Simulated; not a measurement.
The relaxed structure here is a generated cell of WC: the first start was made by placing the elements on the sites of a structure type, and the end was not matched to a known phase here, so it may be hypothetical. Known forms of WC include space group No. 187.

The end point of a relaxation of WC. Calculation: PBEsol (plane waves to 420 eV, PAW, scalar-relativistic).

```xyz
8
Lattice="4.3604 0.0000 0.0000 0.0000 4.3604 0.0000 0.0000 0.0000 4.3604" Properties=species:S:1:pos:R:3 pbc="T T T"
W      0.6228     0.6228     0.6228
W      2.8030     1.5574     3.7376
W      3.7376     2.8030     1.5574
W      1.5574     3.7376     2.8030
C      3.6972     3.6972     3.6972
C      1.5170     2.8434     0.6632
C      0.6632     1.5170     2.8434
C      2.8434     0.6632     1.5170
```

**Question.** Find the space group and the Wyckoff positions (tolerance 0.01 Å).

**Answer.** Space group P2₁3 (No. 198); a = b = c = 4.3604 Å, α = β = γ = 90.00°

```tsv
atom	site	symmetry	x	y	z
W	4a	.3.	0.1428	0.1428	0.1428
C	4a	.3.	0.8479	0.8479	0.8479
```

This is the AFLOW prototype AB_cP8_198_a_a (B20, as in FeSi).

**Question.** Give the shortest distances between elements (the closest pairs, up to four, under 3.6 Å).

**Answer.** C–W 2.23 Å; W–W 2.68 Å; C–C 2.69 Å.

```yaml
volume_per_atom: 10.36 Å³
band_gap: no gap (metallic)
Density of states at the Fermi level: about 0.48 states/eV/atom (0.05 eV Fermi–Dirac broadening, 11×11×11 k-mesh)
```

No spin polarisation in the result.

The run could not lose the symmetry of its start; a randomly shaken copy of 8 atoms returns to this structure.
